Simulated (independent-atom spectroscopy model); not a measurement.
Calculated for a thin film: kinematic factor at the mean atomic weight, Rutherford cross section in the laboratory frame with L'Ecuyer screening, area = atoms × cross section. Energy loss, isotope splitting and nuclear resonances are left out, resolution is ideal, and atoms about as light as the ion give no peak. Conditions: 2 MeV ⁴He ions, scattering angle 120°.

Problem. Which composition gives this spectrum?

```csv
energy (keV),relative intensity
1866,24.4
1887,100.0
```

In this model the signal per atom, relative to the largest, is 0.731 for the peak at 1866, 1.00 for the peak at 1887.

A. YbPb
B. YbPb₃
C. Yb₂Pb
D. Yb₅Pb₃

Solution. B. Assignments: 1866 Yb, 1887 Pb. Intensity over signal per atom gives Yb 24.4/0.731 ≈ 33, Pb 100.0/1.00 ≈ 100, in the ratio 1 : 3.
